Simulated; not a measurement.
Ta2O5 (space group Pmmm)

```yaml
crystal:
  lattice:
    - [3.67000, 0.00000, 0.00000]
    - [0.00000, 3.85904, 0.00000]
    - [0.00000, 0.00000, 6.43338]
  atoms:
    - { symbol: O, position: [0.00000, 0.00000, 0.32075] }
    - { symbol: O, position: [0.00000, 0.00000, 0.67925] }
    - { symbol: O, position: [0.50000, 0.50000, 0.50000] }
    - { symbol: Ta, position: [0.50000, 0.00000, 0.50000] }
    - { symbol: O, position: [0.50000, 0.00000, 0.00000] }
    - { symbol: Ta, position: [0.00000, 0.00000, 0.00000] }
    - { symbol: O, position: [0.00000, 0.50000, 0.00000] }
```

Equation-of-state scan: isotropic scaling of the cell above, V₀ being its volume. The atoms relax within the cell's symmetry.

All values below come from PBEsol (plane waves to 420 eV, PAW, scalar-relativistic). k mesh 7×7×4 (Γ-centred), Fermi-Dirac smearing 0.05 eV. The energy includes the smearing's −TS. Compression counts positive. Left out: 2 of 9 points, with atoms too close for the PAW data. With the shape held, the modulus is that of even scaling; a crystal free to change shape is softer. Spin-orbit coupling is left out, though Ta is heavy. Ta2O5 is run without spin polarisation. Ta2O5 was relaxed with its symmetry unable to fall. The relaxation of Ta2O5 began in Pccm and ended in this group. The zero of ΔE is the relaxed starting cell. The last digit holds for this mesh only.

```csv
V (Å³/atom),ΔE (meV/atom)
11.975,73.2
12.496,17.0
13.016,0.0
13.537,14.7
14.058,withheld
14.578,115.6
15.099,192.8
```

### Question
Fit a third-order Birch-Murnaghan form (E₀, V₀, B₀, B₀′ free) to the given rows and predict ΔE at V = 14.058.

### Answer
Least squares on the 6 given rows: ΔE = E₀ + (9V₀B₀/16)·y²·[2 + (B₀′ − 4)y], y = (V₀/V)^(2/3) − 1, with V₀ = 13.016 Å³/atom, B₀ = 242.3 GPa (160.2 GPa = 1 eV/Å³; the term in eV is multiplied by 1000), B₀′ = 4.42, E₀ = 0.03 meV/atom; root-mean-square residual 0.05 meV/atom. At 14.058 the fit gives 54.9 meV/atom; the calculation gives 54.9 meV/atom, the same to the digits shown. For the pressure the fit gives -15.7 GPa against the computed -15.8 GPa.

(Under strain, the slope of the energy per volume gives the stress and its curvature an elastic modulus.)
